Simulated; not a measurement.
**Pressure against volume in Cr₂C**

The cell was found from a proposed guess, not taken from experiment.

These are results of DFT PBE, scalar-relativistic, plane waves, PAW, not measurements. Cutoff 420 eV, Γ-centred 8×6×12 mesh (6-atom cell), Gaussian smearing of 0.10 eV, no spin polarisation.

```cif
data_structure
_symmetry_space_group_name_H-M 'Pnnm'
_symmetry_Int_Tables_number 58
_cell_length_a 4.3192
_cell_length_b 4.8203
_cell_length_c 2.8209
_cell_angle_alpha 90.000
_cell_angle_beta 90.000
_cell_angle_gamma 90.000
_cell_volume 58.73
loop_
_atom_site_label
_atom_site_type_symbol
_atom_site_symmetry_multiplicity
_atom_site_Wyckoff_symbol
_atom_site_fract_x
_atom_site_fract_y
_atom_site_fract_z
_atom_site_occupancy
Cr1 Cr 4 g 0.73942 0.14937 0.50000 1
C1 C 2 a 0.50000 0.50000 0.50000 1
```

The cell was set to several volumes, with shape and atoms relaxed at each where symmetry leaves them free. Pressure is positive in compression, and energies count from the lowest row. No row has a gap on its mesh.

```csv
row,V (Å³/atom),P (GPa),ΔE (meV/atom)
1,8.614,46.75,152.8
2,8.907,32.12,81.0
3,9.201,?,?
4,9.495,9.05,8.0
5,9.788,0.02,0.0
6,10.082,-7.64,7.3
7,10.376,-14.13,27.5
8,10.767,-21.23,71.1
```

Question: Find B = −V·ΔP/ΔV from rows 4 and 6 and from rows 1 and 2, and from the two its slope B′ and its value B0 at zero pressure.

Answer: Rows 4 and 6 give −(9.495 + 10.082)/2 × (-7.64 − (9.05))/(10.082 − 9.495) = 278.3 GPa at a mean pressure of 0.71 GPa. Rows 1 and 2 give −(8.614 + 8.907)/2 × (32.12 − (46.75))/(8.907 − 8.614) = 437.4 GPa at a mean pressure of 39.44 GPa. So B′ = (437.4 − 278.3)/(39.44 − (0.71)) = 4.11 and B0 = 278.3 − 4.11 × (0.71) = 275.4 GPa. A third-order Birch–Murnaghan fit to all the energies gives B0 = 276.2 GPa and B′ = 4.4.

Question: Estimate the pressure and energy of row 3.

Answer: From row 5, V0 = 9.788 × (1 + (0.02)/275.4) = 9.789 Å³/atom. Murnaghan's form P = (B0/B′)·[(V0/V)^B′ − 1] gives (275.4/4.11) × [(9.789/9.201)^4.11 − 1] = 19.43 GPa; the computed pressure is 19.67 GPa, so the estimate is off by -0.24 GPa. The work of compression from row 4, with the mean of the two pressures, gives ΔE = 8.0 + (19.43 + 9.05)/2 × (9.495 − 9.201)/160.2 × 1000 = 34.1 meV/atom (1 eV/Å³ = 160.2 GPa); the computed value is 34.0 meV/atom.

Trial moments died out on the coarse mesh, so the last step has no spin; another magnetic start might hold. All volumes keep the k mesh of the relaxed cell. A later test with randomly moved atoms came back to the same energy, though modes that don't fit the test's cell weren't probed.

Wall-clock times with 6 atoms in the input, where recorded: PBE cell relaxation (2 runs), 68 to 77 s each; PBE fixed-volume relaxation (7 runs), 62 s to 1.9 min each. They ran on one thread of Arm Neoverse V2. Launch command: `dft run input.yaml --threads 1 --pin off --max-ram 2560MiB --backend cpu --events-out ev --progress --plain --runs-dir out`. Each time covers all that its run computed. The hosts were shared with other jobs. The program was a development build.
